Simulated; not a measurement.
**CmF2 in the MoSi2-type structure**

Level of theory: DFT, PBEsol, scalar-relativistic, collinear spin; plane waves to 420 eV with PAW datasets, 14×14×14 k-mesh, Gaussian smearing of 0.05 eV; PAW files: the program's generated set soft_2.

```xyz
3
Lattice="-1.6443 1.6443 3.6664 1.6443 -1.6443 3.6664 1.6443 1.6443 -3.6664" Properties=species:S:1:pos:R:3 pbc="T T T"
Cm    0.0000    0.0000    0.0000
F     0.0000    0.0000    2.4771
F     0.0000    0.0000    4.8557
```

The structure was built from a prototype; whether the compound forms in it isn't claimed.

Magnetic state: ferromagnetic, site spin moments Cm 6.14 μB.

**Question.** Which orbitals carry the states at the Fermi level, and how many states are there?

**Answer.** Within 0.1 eV of it: Cm 5f 82 %, Cm 6d 13 % (shares among the projected shells). The Fermi level sits on a steep edge: the density of states is 1.8, 5.0 and 5.6 states/eV per cell at −0.1, 0 and +0.1 eV.

Density of states (tetrahedra, averaged over 0.4 eV; states/eV per cell of 3 atoms; energy in eV from the Fermi level; projections on Löwdin-orthogonalised atomic orbitals, summed over sites):

| E | total | Cm 5f up | Cm 5f down | F 2p | Cm 6d up | Cm 6d down |
| --- | --- | --- | --- | --- | --- | --- |
| -7.65 | 4.5 | 0.1 | 0.0 | 4.1 | 0.1 | 0.1 |
| -7.25 | 5.3 | 0.1 | 0.0 | 4.9 | 0.1 | 0.1 |
| -6.85 | 4.1 | 0.1 | 0.0 | 3.8 | 0.0 | 0.1 |
| -6.45 | 0.6 | 0.0 | 0.0 | 0.6 | 0.0 | 0.0 |
| -6.05 | 0.0 | 0.0 | 0.0 | 0.0 | 0.0 | 0.0 |
| -5.65 | 0.0 | 0.0 | 0.0 | 0.0 | 0.0 | 0.0 |
| -5.25 | 0.0 | 0.0 | 0.0 | 0.0 | 0.0 | 0.0 |
| -4.85 | 0.0 | 0.0 | 0.0 | 0.0 | 0.0 | 0.0 |
| -4.45 | 0.0 | 0.0 | 0.0 | 0.0 | 0.0 | 0.0 |
| -4.05 | 0.0 | 0.0 | 0.0 | 0.0 | 0.0 | 0.0 |
| -3.65 | 0.1 | 0.1 | 0.0 | 0.0 | 0.0 | 0.0 |
| -3.25 | 10.3 | 10.1 | 0.0 | 0.1 | 0.1 | 0.0 |
| -2.85 | 7.0 | 6.7 | 0.0 | 0.2 | 0.1 | 0.0 |
| -2.45 | 0.1 | 0.1 | 0.0 | 0.0 | 0.0 | 0.0 |
| -2.05 | 0.0 | 0.0 | 0.0 | 0.0 | 0.0 | 0.0 |
| -1.65 | 0.1 | 0.0 | 0.0 | 0.0 | 0.1 | 0.0 |
| -1.25 | 0.1 | 0.0 | 0.0 | 0.0 | 0.1 | 0.0 |
| -0.85 | 0.3 | 0.0 | 0.0 | 0.0 | 0.1 | 0.1 |
| -0.45 | 0.6 | 0.0 | 0.1 | 0.0 | 0.2 | 0.2 |
| -0.05 | 3.4 | 0.0 | 2.6 | 0.1 | 0.3 | 0.2 |
| 0.35 | 7.5 | 0.0 | 6.7 | 0.1 | 0.2 | 0.2 |
| 0.75 | 7.6 | 0.0 | 6.9 | 0.2 | 0.2 | 0.2 |
| 1.15 | 1.1 | 0.0 | 0.3 | 0.1 | 0.4 | 0.2 |
| 1.55 | 1.1 | 0.0 | 0.1 | 0.1 | 0.5 | 0.2 |
| 1.95 | 1.3 | 0.0 | 0.1 | 0.1 | 0.7 | 0.2 |
| 2.35 | 1.4 | 0.0 | 0.1 | 0.1 | 0.6 | 0.4 |
| 2.75 | 1.7 | 0.0 | 0.1 | 0.1 | 0.7 | 0.5 |
| 3.15 | 1.9 | 0.0 | 0.0 | 0.2 | 0.8 | 0.7 |
| 3.55 | 1.7 | 0.0 | 0.0 | 0.2 | 0.9 | 0.5 |
| 3.95 | 2.1 | 0.0 | 0.0 | 0.2 | 1.0 | 0.7 |
| 4.35 | 2.3 | 0.0 | 0.0 | 0.2 | 1.0 | 0.8 |
| 4.75 | 2.3 | 0.0 | 0.0 | 0.2 | 1.1 | 0.7 |
| 5.15 | 2.6 | 0.0 | 0.0 | 0.2 | 1.2 | 0.8 |
| 5.55 | 1.8 | 0.0 | 0.0 | 0.1 | 0.4 | 1.0 |
| 5.95 | 1.8 | 0.0 | 0.0 | 0.1 | 0.1 | 1.2 |

Semilocal functionals without a Hubbard U often give a metal, as here, for f-electron compounds that are insulators. Scalar-relativistic only: spin–orbit splittings of the heavy atoms' levels are missing. Site moments are of spin, integrated over atomic spheres. No antiparallel order was tried.

The state of the open shells isn't shown to be the lowest.

The run behind this (3 atoms in its input, 2 SCF iterations) took 21 s on 4 threads (processor not recorded). The program was a development build.
